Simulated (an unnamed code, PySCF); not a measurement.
Find candidates with dipole moment 0.67 to 1 D (PBE/def2-TZVPD, PySCF); atomisation energy 230 to 300 kcal/mol (CCSD(T)/CBS(cc-pV(Q+d)Z,cc-pV(5+d)Z) + [CCSDT(Q) - CCSD(T)]/cc-pV(D+d)Z + core + X2C, the unnamed code); mean static polarisability 33 to 48 bohr³ (PBE0/def2-TZVPD, PySCF).

One answer among several that fit: 

```tsv
substance	dipole moment	atomisation energy	mean static polarisability	conditions
CHCl2 (SMILES Cl[CH]Cl, multiplicity 2)	0.84 D	269.2 kcal/mol	42.1 bohr³	gas phase, geometry r2SCAN-D4/def2-TZVP; electronic, to ground-state atoms. No spin-orbit coupling; gas phase, geometry PBE0-D3(BJ)/def2-TZVP
```

Stability and synthesis are not judged here.
